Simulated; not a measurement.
Data:

CdSe:
```cif
data_Cd2Se2
_chemical_formula_sum 'Cd2 Se2'
_space_group_name_H-M_alt 'P 1'
_space_group_IT_number 1
_cell_length_a 4.34018
_cell_length_b 4.34018
_cell_length_c 7.07772
_cell_angle_alpha 90.000
_cell_angle_beta 90.000
_cell_angle_gamma 120.000
loop_
_space_group_symop_operation_xyz
  'x, y, z'
loop_
_atom_site_label
_atom_site_type_symbol
_atom_site_fract_x
_atom_site_fract_y
_atom_site_fract_z
_atom_site_occupancy
Cd1 Cd 0.66667 0.33333 0.00056 1
Cd2 Cd 0.33333 0.66667 0.50056 1
Se1 Se 0.66667 0.33333 0.62464 1
Se2 Se 0.33333 0.66667 0.12464 1
```

This is the r²SCAN-relaxed structure.

Q: All from the unnamed program at the r²SCAN level (PAW), unless another level is named. Give the Bader charges.

A: Cd +0.83, Se -0.83 e.

Space group P6_3mc (wurtzite). Symmetry was held in the r²SCAN relaxation.

Potentials: the later of the program's two PAW sets.
